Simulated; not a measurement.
## BaZn3H: balancing the decomposition

Computed with an electronic-structure code, DFT PBE, scalar-relativistic, plane waves, PAW. All cells share a 420 eV cutoff and Γ-centred k meshes spaced at most about 0.3 Å⁻¹ (about 0.25 or finer for metals, 2π included). No spin polarisation.

Energies over the elements count from the elements' standard structures at the same level (H₂ as a molecule), with no fitted energy shifts.

All energies are static (0 K, no zero-point motion). With hydrogen, zero-point motion can shift formation energies by some tens of meV/atom.

A trial structure of BaZn3H (reached from: CsCdCl3 type (Pm-3m); relaxed: space group Pm-3m (No. 221), a = 4.825 Å) has a formation energy of 0.292 eV/atom. At its composition the lowest mixture among the elements and 6 reference phases computed alike (others may be missing) consists of these:

| phase | source | ΔE_f (eV/atom) |
| --- | --- | --- |
| BaH2 (Pnma) | Materials Project | -0.511 |
| BaZn13 (Fm-3c) | Materials Project | -0.182 |
| BaZn5 (Cmcm) | Materials Project | -0.229 |

Problem. Write the balanced decomposition and find its energy per atom, per formula unit and per mole of formula units.

Solution. Balancing Ba, Zn and H gives 16 BaZn3H → 8 BaH2 + BaZn13 + 7 BaZn5. The left side holds 80 atoms, and the products take 24/80 (BaH2), 14/80 (BaZn13) and 42/80 (BaZn5) of them. The mixture therefore lies at 24/80 × (-0.511) + 14/80 × (-0.182) + 42/80 × (-0.229) = -0.305 eV/atom. The reaction energy is -0.305 − (0.292) = -0.597 eV/atom. Times 5 atoms that is -2.985 eV per BaZn3H, and times 96.485 it is -288 kJ per mole of BaZn3H. Decomposition is downhill, so the trial structure is unstable against this mixture.
